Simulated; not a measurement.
**Relaxation of CdCo3N**

These are results of DFT PBEsol, scalar-relativistic, plane waves, PAW, not measurements. Run with 420 eV cutoff, 10×10×10 k-mesh, Gaussian smearing of 0.10 eV, collinear spin.

What was changed: uniaxial strain along a, with b, c and atoms relaxed: -1.5 %.

Command:

```bash
dft run input.yaml --threads 1 --pin off --max-ram 2560MiB --backend cpu --events-out ev --progress --plain --runs-dir out
```

Input:

```yaml
crystal:
  lattice:
    - [3.727035923, 0.0, 0.0]
    - [0.0, 3.7979820383, 0.0]
    - [0.0, 0.0, 3.7979820383]
  atoms:
    - { symbol: Cd, position: [0.0, 0.0, 0.0] }
    - { symbol: Co, position: [0.0, 0.5, 0.5], spin: 1.07 }
    - { symbol: Co, position: [0.5, 0.0, 0.5], spin: 1.07 }
    - { symbol: Co, position: [0.5, 0.5, 0.0], spin: 1.07 }
    - { symbol: "N", position: [0.5, 0.5, 0.5] }
basis:
  ecutwfc: 420
kpoints:
  mp_grid: { grid: [10, 10, 10] }
hamiltonian:
  xc: pbesol
scf:
  occupations: { method: gaussian, width: 0.1 }
output:
  forces: true
  stress: true
  eigenvalues: true
  populations: true
  write_density: true
  write_potential: true
  elf: true
  volumetric_format: npy
magnetization:
  spin_polarized: true
relax:
  adjacent_minimum: "off"
  f_tol: 0.008
  max_steps: 40
  cell: { stress_tol: 0.015, fix: [a, angles] }
```

F is the free energy. Steps run on the plane waves of an earlier cell, but the last one, and at times one on the way, on a freshly chosen basis, so a repeated geometry can differ a little in energy. The held parts of the cell keep their stress, so P needn't end at zero.

Steps:

```json
{"step": "1", "F − F(1) (eV)": "0.0000", "largest force component (eV/Å)": "0.000", "V (Å³/atom)": "10.752", "P (GPa)": "1.79"}
{"step": "2", "F − F(1) (eV)": "0.0000", "largest force component (eV/Å)": "0.000", "V (Å³/atom)": "10.757", "P (GPa)": "1.68"}
{"step": "3", "F − F(1) (eV)": "0.0001", "largest force component (eV/Å)": "0.000", "V (Å³/atom)": "10.762", "P (GPa)": "1.58"}
{"step": "4", "F − F(1) (eV)": "0.0000", "largest force component (eV/Å)": "0.000", "V (Å³/atom)": "10.762", "P (GPa)": "1.58"}
```

Relaxed structure:

```yaml
crystal:
  lattice:
    - [3.72704, 0.00000, 0.00000]
    - [0.00000, 3.79977, 0.00000]
    - [0.00000, 0.00000, 3.79977]
  atoms:
    - { symbol: Cd, position: [0.00000, 0.00000, 0.00000] }
    - { symbol: Co, position: [0.00000, 0.50000, 0.50000] }
    - { symbol: Co, position: [0.50000, 0.00000, 0.50000] }
    - { symbol: Co, position: [0.50000, 0.50000, 0.00000] }
    - { symbol: N, position: [0.50000, 0.50000, 0.50000] }
```

It takes space group P4/mmm (No. 123, tetragonal). The conventional cell has a = 3.800 Å, b = 3.800 Å, c = 3.727 Å, α = 90.00°, β = 90.00°, γ = 90.00°. Around Cd (site symmetry 4/mmm) lie 12 Co at 2.66 to 2.69 Å. Co (site symmetry 4/mmm) has 2 N at 1.86 Å as nearest neighbours. Co (site symmetry mmm) is surrounded by 2 N at 1.90 Å. Around N (site symmetry 4/mmm) lie 6 Co at 1.86 to 1.90 Å.

The run converged. The run took 3.6 min on 1 thread of Arm Neoverse V2 (shared host), peak memory 0.73 GiB.